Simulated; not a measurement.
GeRh₂ (Pnma), relaxed with PBEsol (plane waves, PAW): a = 5.4173 Å, b = 4.0015 Å, c = 7.5772 Å, α = 90.00°, β = 90.00°, γ = 90.00°.

| Quantity | Result |
|---|---|
| ΔH_f (eV/atom) | -0.49 |
| B₀ by P(V) fit (GPa) | 231 |

Task: The same phase is relaxed and computed with LDA in the same code. What are the cell and these values now?

Result: a = 5.3821 Å, b = 3.9718 Å, c = 7.5200 Å, α = 90.00°, β = 90.00°, γ = 90.00°.

* **ΔH_f (eV/atom)**: -0.48
* **B₀ by P(V) fit (GPa)**: 247

Standing as an ambient phase not checked: GeRh2, Pnma (Ge on 4c, Rh on 4c, Rh on 4c). All cells were relaxed under the symmetry of their starts (and spin orders); stability against distortions was not tested throughout. Rows with no word on spin ran without spin polarisation. Spin–orbit coupling is left out wherever it is not named.

Potentials: the later of the program's two PAW sets.

The program is a plane-wave DFT code.

Formation energies count from the lowest solids of the elements computed at the same level, not from gases.
